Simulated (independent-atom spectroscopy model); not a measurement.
X-ray reflectivity of WSe₂ / Sc / MoSe₂ / SrTiO₃ / InP

Simulated: specular X-ray reflectivity by Parratt recursion with Névot-Croce roughness and Henke factors; no beam divergence or background; θ is the grazing angle of incidence, not 2θ. Photon energy 10000 eV; layers from the top.

| layer | density (g/cm³) | thickness (nm) | roughness of its top (nm) |
| --- | --- | --- | --- |
| WSe₂ | 8.63 | 12.2 | 0.35 |
| Sc | 2.63 | 8.14 | 0.71 |
| MoSe₂ | 6.76 | 54.5 | 0.18 |
| SrTiO₃ | 4.48 | 2.89 | 0.54 |
| InP | 4.81 | substrate | 0.14 |

```csv
θ (°),log₁₀ R
0.06,-0.01
0.07,-0.01
0.08,-0.01
0.09,-0.01
0.1,-0.01
0.11,-0.02
0.12,-0.02
0.13,-0.02
0.14,-0.02
0.15,-0.02
0.16,-0.02
0.17,-0.03
0.18,-0.03
0.19,-0.03
0.2,-0.04
0.21,-0.04
0.22,-0.05
0.23,-0.06
0.24,-0.08
0.25,-0.19
0.26,-0.29
0.27,-0.10
0.28,-0.10
0.29,-0.13
0.3,-0.17
0.31,-0.24
0.32,-0.27
0.33,-0.40
0.34,-0.55
0.35,-0.66
0.36,-0.97
0.37,-1.44
0.38,-1.61
0.39,-2.14
0.4,-2.15
0.41,-1.65
0.42,-1.67
0.43,-1.77
0.44,-1.58
0.45,-1.53
0.46,-1.73
0.47,-1.94
0.48,-1.83
0.49,-1.82
0.5,-2.04
0.51,-2.08
0.52,-1.83
0.53,-1.76
0.54,-1.86
0.55,-1.89
```

The reflectivity stays below one half from 0.33° on. Away from its ends the grid shows 5 minima deeper than 0.02 in log₁₀ R, and log₁₀ R is -1.9 at 0.55°.
